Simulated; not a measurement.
BaCuSF:
```xyz
8
Lattice="4.0350 0.0000 0.0000 0.0000 4.0350 0.0000 0.0000 0.0000 8.9616" Properties=species:S:1:pos:R:3 pbc="T T T"
Ba     0.0000     2.0175     7.3461
Ba     2.0175     0.0000     1.6155
Cu     2.0175     2.0175     4.4808
Cu     0.0000     0.0000     4.4808
S      0.0000     2.0175     3.1915
S      2.0175     0.0000     5.7701
F      2.0175     2.0175     0.0000
F      0.0000     0.0000     0.0000
```

Relaxed with PBEsol.

Problem. Give the optical modes at the zone centre with their infrared activity from DFPT, PBEsol in a plane-wave PAW code.

Solution. Transverse frequencies, without the LO–TO term; a row sums one degenerate level.

| ω (cm⁻¹) | degeneracy | IR ((D/Å)²/amu) | activity | symmetry |
|---|---|---|---|---|
| 53 | 2 | 0.00 | IR-inactive | Eg |
| 74 | 2 | 0.06 | IR | Eu |
| 85 | 2 | 0.00 | IR-inactive | Eg |
| 107 | 1 | 1.90 | IR | A2u |
| 109 | 1 | 0.00 | IR-inactive | B1g |
| 151 | 1 | 0.00 | IR-inactive | A1g |
| 162 | 2 | 19.77 | IR | Eu |
| 164 | 1 | 7.20 | IR | A2u |
| 207 | 2 | 12.86 | IR | Eu |
| 211 | 1 | 0.00 | IR-inactive | B1g |
| 234 | 2 | 0.00 | IR-inactive | Eg |
| 272 | 1 | 0.00 | IR-inactive | A1g |
| 284 | 2 | 0.00 | IR-inactive | Eg |
| 297 | 1 | 12.14 | IR | A2u |

Problem. How high does the top mode go among those that the LO–TO term moves?

Solution. 268 cm⁻¹ for q along x, 268 cm⁻¹ for q along y, 375 cm⁻¹ for q along z.

Space group P4/nmm. The first step of the workflow began from a Materials Project structure, measured or hypothetical; the Crystallography Open Database copy checked does not list it. Its standing as an ambient phase is unchecked. The cell was relaxed with PBEsol under the symmetry of its start; whether a distortion lowers the energy is not shown. The run is not spin-polarised. No Hubbard U is applied. Scalar-relativistic: spin–orbit coupling is off unless named, which matters more the heavier the elements.

Potentials: the earlier of the program's two PAW sets. The files were generated under PBE; for other functionals the program regenerates the frozen cores, and for LDA and PBEsol the local potential too.
